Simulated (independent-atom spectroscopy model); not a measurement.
Calculated: angle-resolved photoelectron peak ratio of a uniform film on a substrate, with effective attenuation lengths from TPP-2M inelastic mean free paths (nominal band gaps) corrected for elastic scattering by the single-scattering albedo, Dirac-Hartree-Slater cross sections, magic-angle geometry in the dipole approximation. Angles are from the surface normal. Film CdTe (5.6 g/cm³) on GaN (6.15 g/cm³), photon energy 5414.7 eV, peaks Te 2p3/2 (film) and Ga 2s (substrate).

Attenuation lengths: 1.78 nm for the film peak in the film, 5.66 nm for the substrate peak in the film and 5.36 nm in the substrate.

Question: The model is R = R∞·[1 − exp(−d/(L_f cos θ))]/exp(−d/(L_s cos θ)), with L_f and L_s the lengths of the film and substrate peaks in the film, and R∞ = 0.9318 the ratio of the two bulk signals. How thick is the film?

| emission angle (°) | film/substrate ratio |
| --- | --- |
| 0 | 0.320 |
| 10 | 0.325 |
| 20 | 0.340 |
| 30 | 0.367 |
| 40 | 0.411 |
| 45 | 0.443 |
| 50 | 0.484 |
| 55 | 0.537 |

Answer: d = 0.65 nm. At normal emission 1 − exp(−d/L_f) = 0.306 and exp(−d/L_s) = 0.891, which gives R ≈ 0.320.
